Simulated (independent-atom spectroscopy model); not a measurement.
# Sm₂Ga₉Ir₃: ion backscattering

Material: Sm₂Ga₉Ir₃, density 10.627 g/cm³ (from a DFT-relaxed cell). Calculated for a thin film: kinematic factor at the mean atomic weight, Rutherford cross section in the laboratory frame with L'Ecuyer screening, area = atoms × cross section. Energy loss, isotope splitting and nuclear resonances are left out, resolution is ideal, and atoms about as light as the ion give no peak.

Input settings:

```yaml
task: "rbs"
elements: ["Sm", "Ga", "Ir"]
counts: [2, 9, 3]
density: 10.627   # g/cm^3
ion: "He"
ion_energy: 2.0   # MeV
scattering_angle: 150   # deg
```

Conditions: 2 MeV ⁴He ions, scattering angle 150°.

```tsv
energy (keV)	assignment	relative intensity	kinematic factor	cross section (b/sr)
1614	Ga	48.9	0.8069	1.42
1811	Sm	43.4	0.9054	5.64
1850	Ir	100.0	0.9252	8.68
```
